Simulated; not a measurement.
Field gradients at the nuclei in Sr3AlN3

The cell is a Materials Project structure (computed, not necessarily an observed phase), taken as it stands.

Space group P6_3/m (No. 176); a = 7.6614, c = 5.3959 Å, γ = 120.00°.

| site | Wyckoff | site symmetry | x | y | z |
| --- | --- | --- | --- | --- | --- |
| Sr | 6h | m.. | 0.9278 | 0.6406 | 0.2500 |
| Al | 2c | -6.. | 0.6667 | 0.3333 | 0.7500 |
| N | 6h | m.. | 0.8939 | 0.5895 | 0.7500 |

One atom of each set is listed.

Level of theory: DFT, PBE, plane waves and PAW, scalar-relativistic, 420 eV cutoff, Γ-centred 4×4×5 k-points, Fermi–Dirac smearing 0.02 eV.

V_zz is the principal component of the electric field gradient with the largest magnitude, η = (V_xx − V_yy)/V_zz and C_Q = eQV_zz/h.

⁸⁷Sr: I = 9/2, Q = 305.0 mb; 27Al: I = 5/2, Q = 146.6 mb; ¹⁴N: I = 1, Q = 20.44 mb. Q values from Pyykkö, Mol. Phys. 116, 1328 (2018).

```
site  atoms                               first shell  V_zz (10²¹ V/m²)     η  C_Q (MHz)
  Sr      6                        5 N at 2.55–2.83 Å             11.16  0.03       82.3
  Al      2                             3 N at 1.86 Å              6.81  0.00       24.1
   N      6  1 Al at 1.86 Å; also 5 Sr at 2.55–2.83 Å             -1.97  0.37     -0.972
```

An axis of threefold or higher order runs through Al, so V_zz lies along it and η is zero.

Without spin–orbit coupling (the program notes it for Sr) the gradients can shift by some per cent, and by up to a factor of two, as the program warns. With a gap of 0.5 eV on this mesh, the gradients can still move by some per cent as the k-mesh gets denser.

Time and hardware: the run behind this (14 atoms in its input) took 19 s of wall time on one thread of Intel Xeon Platinum 8259CL (Skylake/Cascade Lake). The command was `dft run input.yaml --threads 1 --pin off --max-ram 2560MiB --backend cpu --events-out ev --progress --plain --runs-dir out`. The host was shared with other jobs. The program was a development build.
